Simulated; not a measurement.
# Band gaps by level of theory, and what hangs on them

A short materials screen. Gaps differ from one level of theory to the next, and quantities that depend exponentially on the gap inherit the difference many times over.

Si is included as a familiar case. T = 500 K, k_BT = 0.04309 eV. HSE06 is the comparison here, not the truth.

**Data**

Methods, by column: the r²SCAN gap: r²SCAN, on the r²SCAN cell; the HSE06 gap: HSE06, on the r²SCAN cell.

Model: opening = HSE06 − r²SCAN; ratio = HSE06/r²SCAN; n_i ∝ exp(−E_g/2k_BT), so decades = opening/(2k_BT ln 10); edge shift = 1239.8 nm × (1/first gap − 1/last gap).

| crystal | r²SCAN gap (eV) | HSE06 gap (eV) | opening (eV) | ratio | change in n_i (decades) | edge shift (nm) |
|---|---|---|---|---|---|---|
| InAlSb2 (P-4m2, tP4) | 0.95 | 1.18 | 0.230 | 1.24 | 1.2 | 254 |
| Si (diamond type), reference | 0.77 | 1.14 | 0.370 | 1.48 | 1.9 | 523 |
| CdS (rock salt) | 0.75 | 1.23 | 0.480 | 1.64 | 2.4 | 645 |
| CsH (rock salt) | 2.68 | 3.26 | 0.580 | 1.22 | 2.9 | 82.3 |

Runs started from generated or typed cells of the structure named: Si. Not checked to be the ambient phase: CsH (rock salt). No claim is made that these are known or stable phases: InAlSb2 (P-4m2, tP4); CdS (rock salt). Over 15 meV/atom above the lowest phase of their formula at hand: CdS (rock salt) (80 meV/atom, r²SCAN). Known as high-pressure phases, here at zero pressure: CdS (rock salt). Spin–orbit coupling is left out unless named; in separate runs it moves the gap by InAlSb2 (P-4m2, tP4) −0.21 eV (r²SCAN); it moves the gap of CdS (rock salt), CsH (rock salt) by under 0.05 eV.

**Worked example**

The steps for InAlSb2 (P-4m2, tP4):

gap opening: 1.18 − 0.95 = 0.230 eV; ratio: 1.18/0.95 = 1.24; change in n_i: 0.230/(2 × 0.04309 × 2.3026) = 1.2 decades; edge shift: 1239.8/0.95 − 1239.8/1.18 = 254 nm.

**Result**

By gap opening (highest first): CsH (rock salt) (0.580 ± 0.099) ≈ CdS (rock salt) (0.480 ± 0.099) ≈ Si (0.370 ± 0.099) ≈ InAlSb2 (P-4m2, tP4) (0.230 ± 0.099). The ± follows from allowances picked for this note (r²SCAN gap 0.07 eV, HSE06 gap 0.07 eV), carried to first order and added in quadrature; ≈ joins neighbours closer than their two ± added in quadrature. At the edge of that rule, so that a last digit could turn the call: Si and InAlSb2 (P-4m2, tP4).

**Caveats**

All gaps of a row belong to one cell; the dearer levels use coarser meshes. Where several phases of a formula are at hand, those over 0.1 eV/atom above the lowest were not drawn (by r²SCAN where it compared them, else by the largest value; a layered or molecular lowest phase counts only with a dispersion term); other phases could lie lower still. Crystals of Pb, Bi, Tl or Hg, those whose gap spin–orbit coupling moves by over 0.3 eV, and those of Te, I or Sb with no such test at hand were not drawn. The rows are a sample and no shortlist: familiar crystals first, some related and some not, whatever their agreement with measurement; tables with many equal figures were not kept. Limits of the draw: first gap over 0.2 eV; no magnets, V to Ni, Ru, Rh, Os or Ir; no unfamiliar magnets, and cubic perovskites only if shown or known to be stable. As a rule kept out of such tables: 4f compounds, open-shell compounds run without a Hubbard term, cells found unstable in the tests at hand, cells close to a higher symmetry, and runs set to a pressure or over 12 % in volume from the crystal's fullest run.
